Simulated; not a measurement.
Input file for the program:

Input:
```yaml
crystal:
  lattice:
    - [4.1974549003, 0.0, 0.0]
    - [-2.0987274502, 3.6351025749, 0.0]
    - [0.0, 0.0, 10.2715157747]
  atoms:
    - { symbol: Pb, position: [0.3331782935, 0.0, 0.3333333333] }
    - { symbol: Pb, position: [0.0, 0.3331782935, 0.6666666667] }
    - { symbol: Pb, position: [0.6668217065, 0.6668217065, 0.0] }
    - { symbol: S, position: [0.3333720975, 0.0, 0.8333333333] }
    - { symbol: S, position: [0.0, 0.3333720975, 0.1666666667] }
    - { symbol: S, position: [0.6666279025, 0.6666279025, 0.5] }
kpoints:
  mp_grid: { grid: [8, 8, 3] }
basis: { xc_grid: 2 }
hamiltonian:
  xc: pbe
  dispersion: d3bj
  pseudopotentials: { paw: { folder: ./paw }, kind: paw }
scf:
  occupations: { method: gaussian, width: 0.01 }
relax:
  f_tol: 0.01
  max_steps: 60
  cell: { stress_tol: 0.008 }
output: { eigenvalues: true }
```

Output (shortened):

```
Pseudopotential: Pb, paw, valence charge 14
Pseudopotential: S, paw, valence charge 6
Functional definition: PBE
Crystal: 6 atoms, lattice volume = 156.725 Å³
Basis set: ecut = 420 eV, 2981 PW (Γ), exchange–correlation on 60×60×144 points (8 copies of the dense FFT grid, shifted against one another)
Bands: 36, of which v1, the nominal top of the filled ones, is band 30 counted from 1 (29 counted from 0)
Symmetry: 6 space group operations
Space group: P3121 (ITA 152), of the structure as read, at distance tolerance 5.4e-5 Å
k-points: 25 of 192 (time reversal used)
SCF iter   1: F=—  HF=-38438.878806 eV  |F-HF|=—  |Δ(HF+E_count)|=         —  Δρ=3.09e-2  dr2=3.31e0  ethr=3.10e-3  ⟨swp⟩=7.2  Hψ=4215  notcnv=0
preconditioner: auto → Resta (q_TF=auto, 2.325 Å⁻¹)
SCF iter   2: F=—  HF=-38438.035302 eV  |F-HF|=—  |Δ(HF+E_count)|=   8.44e-1  Δρ=1.22e-2  dr2=3.41e-1  ethr=3.10e-3  ⟨swp⟩=3.0  Hψ=1503  notcnv=0  defer=40
SCF iter   3: F=—  HF=-38438.001314 eV  |F-HF|=—  |Δ(HF+E_count)|=   3.40e-2  Δρ=5.11e-3  dr2=3.56e-2  ethr=5.68e-4  ⟨swp⟩=2.9  Hψ=1250  notcnv=0  defer=40
SCF iter   4: F=—  HF=-38438.013390 eV  |F-HF|=—  |Δ(HF+E_count)|=   1.21e-2  Δρ=4.90e-4  dr2=4.71e-4  ethr=5.93e-5  ⟨swp⟩=3.0  Hψ=1424  notcnv=0  defer=40
SCF iter   5: F=—  HF=-38438.014160 eV  |F-HF|=—  |Δ(HF+E_count)|=   7.70e-4  Δρ=1.22e-4  dr2=2.88e-5  ethr=7.84e-7  ⟨swp⟩=2.0  Hψ=1345  notcnv=0  defer=40
SCF iter   6: F=—  HF=-38438.014261 eV  |F-HF|=—  |Δ(HF+E_count)|=   1.01e-4  Δρ=2.77e-5  dr2=1.37e-6  ethr=4.79e-8  ⟨swp⟩=2.7  Hψ=1559  notcnv=0  defer=40
SCF iter   7: F=-38438.014263 eV  HF=-38438.014263 eV  |F-HF|=8.12e-9  |Δ(HF+E_count)|=   2.25e-6  Δρ=4.95e-6  dr2=4.62e-8  ethr=1.67e-10  ⟨swp⟩=13.1  Hψ=5371  notcnv=0
SCF 1 converged in 7 iterations: F = -38438.014263 eV  dr2 = 4.62e-8
relax step   1: F+E_penalty+E_count = -38438.01426342 eV  Δ(F+E_penalty+E_count) = +0.000e0 eV  max|allowed force component| = 1.074e-3 eV/Å  Δτ_max = 0.0000 Å  P = -0.002 GPa  Ω = 156.725 Å³  (7 SCF iters, dr2 threshold 1.00e-7 eV, accepted)
Crystal: 6 atoms, lattice volume = 156.716 Å³
iter 1 solved again at ethr=6.43e-9 eV; its pass at ethr=3.10e-3 eV (dr2=3.86e-6 eV) is discarded
SCF iter   1: F=—  HF=-38438.014223 eV  |F-HF|=—  |Δ(HF+E_count)|=         —  Δρ=2.53e-5  dr2=1.51e-6  ethr=6.43e-9  ⟨swp⟩=3.2  Hψ=5285  notcnv=0
preconditioner: auto → Resta (q_TF=auto, 2.325 Å⁻¹)
SCF iter   2: F=—  HF=-38438.014273 eV  |F-HF|=—  |Δ(HF+E_count)|=   5.02e-5  Δρ=1.50e-5  dr2=5.78e-7  ethr=2.52e-9  ⟨swp⟩=1.0  Hψ=900  notcnv=0
SCF iter   3: F=—  HF=-38438.014273 eV  |F-HF|=—  |Δ(HF+E_count)|=   2.94e-8  Δρ=2.89e-6  dr2=1.81e-8  ethr=9.63e-10  ⟨swp⟩=2.0  Hψ=1275  notcnv=0
SCF iter   4: F=—  HF=-38438.014273 eV  |F-HF|=—  |Δ(HF+E_count)|=   8.72e-9  Δρ=9.35e-7  dr2=1.36e-9  ethr=3.01e-11  ⟨swp⟩=2.9  Hψ=1692  notcnv=0
SCF iter   5: F=-38438.014273 eV  HF=-38438.014273 eV  |F-HF|=0.00e0  |Δ(HF+E_count)|=   1.13e-9  Δρ=1.74e-7  dr2=5.75e-11  ethr=1.38e-12  ⟨swp⟩=5.7  Hψ=3405  notcnv=0
SCF 2 converged in 5 iterations: F = -38438.014273 eV  dr2 = 5.75e-11
relax step   2: F+E_penalty+E_count = -38438.01427322 eV  Δ(F+E_penalty+E_count) = -9.800e-6 eV  max|allowed force component| = 5.229e-4 eV/Å  Δτ_max = 0.0005 Å  P = +0.001 GPa  Ω = 156.716 Å³  energy of the carried Pulay correction = +1.324e-6 eV  (5 SCF …
Crystal: 6 atoms, lattice volume = 156.716 Å³
iter 1 solved again at ethr=1.56e-7 eV; its pass at ethr=3.10e-3 eV (dr2=9.37e-5 eV) is discarded
SCF iter   1: F=—  HF=-38438.014210 eV  |F-HF|=—  |Δ(HF+E_count)|=         —  Δρ=1.13e-6  dr2=4.49e-10  ethr=1.56e-7  ⟨swp⟩=4.0  Hψ=7298  notcnv=0
preconditioner: auto → Resta (q_TF=auto, 2.325 Å⁻¹)
SCF iter   2: F=—  HF=-38438.014265 eV  |F-HF|=—  |Δ(HF+E_count)|=   5.44e-5  Δρ=5.51e-7  dr2=1.39e-10  ethr=1.00e-12  ⟨swp⟩=4.4  Hψ=2754  notcnv=0
SCF iter   3: F=—  HF=-38438.014265 eV  |F-HF|=—  |Δ(HF+E_count)|=  8.73e-11  Δρ=3.29e-7  dr2=3.42e-11  ethr=1.00e-12  ⟨swp⟩=1.0  Hψ=900  notcnv=0
SCF iter   4: F=-38438.014265 eV  HF=-38438.014265 eV  |F-HF|=0.00e0  |Δ(HF+E_count)|=  1.02e-10  Δρ=3.52e-8  dr2=1.21e-12  ethr=1.00e-12  ⟨swp⟩=6.1  Hψ=4617  notcnv=0
SCF 3 converged in 4 iterations: F = -38438.014265 eV  dr2 = 1.21e-12
relax step   3: F+E_penalty+E_count = -38438.01426470 eV  Δ(F+E_penalty+E_count) = +8.514e-6 eV  max|allowed force component| = 5.226e-4 eV/Å  Δτ_max = 0.0000 Å  P = +0.001 GPa  Ω = 156.716 Å³  stress off target by 1.81e-3 GPa  SCF on the basis re-selected at …
basis re-selected at this cell: Δ(F+E_penalty+E_count) = +8.514e-6 eV, ΔP =  0.000 GPa vs the last step
the relaxation is at rest under the 6 symmetry operations that the run kept from its start: a minimum is not shown …
dispersion: the relaxed geometry stands within reach of a switch of an atom's C6, across which e_disp changes (each atom's share, over what another start of …
SCF converged after 4 iterations
Stability not checked: this state was not tested for a lower state beside it, because too few of the mixer's solves of this state at the end of the SCF gave a …
Free energy (F): -38438.014265 eV
Harris-Foulkes:  -38438.014265 eV  (|F-HF|=0.00e0)
Internal energy: -38438.014265 eV  (E = F + TS)
E sigma→0 (E₀):  -38438.014265 eV
Fermi energy:    8.750600 eV
--- Per-component energies (eV) ---
  E_band       = -159.469161
  E_kinetic    = 1191.429508
  E_local      = -3567.443780  (includes V_loc(G=0)·N_el)
  E_nonlocal   = 1018.489744
  E_hartree    = 1343.198733
  E_xc         = -887.219787
  E_vxc        = -665.114251  (∫ρ·V_xc dr)
  E_paw        = -32996.264710  (= ΣΔE_a)
  E_vpaw       = -823.227777  (= ΣTr[D̂ρ^β])
  E_aug_tail   = -0.000018  (compensation charges beyond the density's cutoff)
  E_ewald      = -4538.122906
  E_disp       = -2.081049  (pairwise vdW)
  E_smearing   =  0.000000  (= −TS)
  E_closure    = 0.000000  (closes the sum)
  Σ components = -38438.014265   (vs F -38438.014265, Δ=0.00e0)
  [band-id]    e_kinetic+e_local+e_nonlocal+2·e_hartree+e_vxc+e_vpaw+e_augmentation_tail = -159.469108   (vs E_band -159.469161, Δ=5.27e-5)
--- Forces (eV/Å), atoms counted from 1 ---
  atom   1  Pb     0.00040387     0.00000000     0.00000000
  atom   2  Pb    -0.00020193     0.00034976     0.00000000
  atom   3  Pb    -0.00020193    -0.00034976     0.00000000
  atom   4  S      0.00052264     0.00000000     0.00000000
  atom   5  S     -0.00026132     0.00045262     0.00000000
  atom   6  S     -0.00026132    -0.00045262     0.00000000
  max |Σ_I F_I| component: 1.08e-19 eV/Å
--- Stress (GPa, compression-positive) ---
        0.001810       0.000000       0.000000
        0.000000       0.001810       0.000000
        0.000000       0.000000      -0.000067
  P = ⅓ Tr σ = 0.0012 GPa (0.012 kbar)
--- Band table (eV; the first three rows and the last of 25) ---
  k-point 0: bands = ["-8.2869", "-8.2869", "-8.2869", "-8.2869", "-8.2762", "-8.2762", "-8.2758", "-8.2732", "-8.2732", "-8.2603", "-8.2603", "-8.2385", "-8.2385", "-8.2385", "-8.2385", "-5.0409", "-4.2164", "-4.2164", "0.4232", "0.4232", "2.5080", "6.3792", …
  k-point 1: bands = ["-8.2933", "-8.2933", "-8.2776", "-8.2776", "-8.2752", "-8.2741", "-8.2737", "-8.2737", "-8.2728", "-8.2612", "-8.2612", "-8.2529", "-8.2529", "-8.2287", "-8.2287", "-4.9354", "-4.6370", "-3.8589", "-0.2022", "1.3188", "2.1436", …
  k-point 2: bands = ["-8.3035", "-8.2922", "-8.2840", "-8.2766", "-8.2764", "-8.2740", "-8.2724", "-8.2724", "-8.2702", "-8.2641", "-8.2591", "-8.2464", "-8.2452", "-8.2379", "-8.2315", "-4.9221", "-4.1153", "-4.1102", "0.4446", "0.4886", "2.1118", "5.6594", …
  k-point 24: bands = ["-8.3672", "-8.3514", "-8.3307", "-8.2756", "-8.2750", "-8.2677", "-8.2624", "-8.2612", "-8.2578", "-8.2495", "-8.2467", "-8.2407", "-8.2275", "-8.2234", "-8.2200", "-3.5716", "-3.4696", "-3.4069", "0.0902", "0.3891", "0.5187", …
--- Relaxed structure (2 steps of the walk, 2 accepted, 1 SCFs on fresh bases) ---
  F+E_penalty+E_count = -38438.01426470 eV   max|allowed force component| = 5.226e-4 eV/Å   (the final SCF, on the basis selected at the relaxed cell)
  cell:  # Å, volume = 156.7161 Å³
    - [4.196224246080926, 2.8858841559273754e-11, 0.0]
    - [-2.0981121230654556, 3.634036797067856, 0.0]
    - [1.250995291578413e-19, 0.0, 10.276980091650152]
  atoms:
    - { symbol: Pb, position: [0.3332920575530731, 0.0, 0.3333333333333333] }
    - { symbol: Pb, position: [0.0, 0.33329205755307306, 0.6666666666666666] }
    - { symbol: Pb, position: [0.6667079424469271, 0.6667079424469271, 0.0] }
    - { symbol: S, position: [0.33331038134255153, 0.0, 0.8333333333333333] }
    - { symbol: S, position: [2.7751799113044587e-17, 0.33331038134255153, 0.16666666666666666] }
    - { symbol: S, position: [0.6666896186574485, 0.6666896186574486, 0.5] }
```

Cost: very roughly 40 core-seconds on shared cores.

The start is a slightly distorted rock-salt cell in a hexagonal setting, with space group P3121. The PBE+D3(BJ) relaxation held only the 6 operations of that group, and the relaxed structure is rock salt (Fm-3m) within a small tolerance. Scalar-relativistic: spin–orbit coupling is off unless named, which matters more the heavier the elements.

Potentials: the earlier of the program's two PAW sets.

The program is a plane-wave DFT code.
